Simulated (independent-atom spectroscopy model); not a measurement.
Model calculation of the refractive index n = 1 − δ + i β from Henke atomic scattering factors, independent atoms; the tables cover 30 eV to 30 keV.

The intended calculation: Tb₂BiO₂, density 9.118 g/cm³, photon energy 1740 eV.

Problem. This was typed. What does the program do?

```yaml
formula: Tb2BiO2
density: 0.9118   # g/cm3
photon_energy: 1740   # eV
```

Solution. It runs and returns δ = 3.817e-05, β = 1.688e-05. The density was typed ten times too small, and δ and β scale with it. The sound input gives δ = 3.817e-04 and β = 1.688e-04.
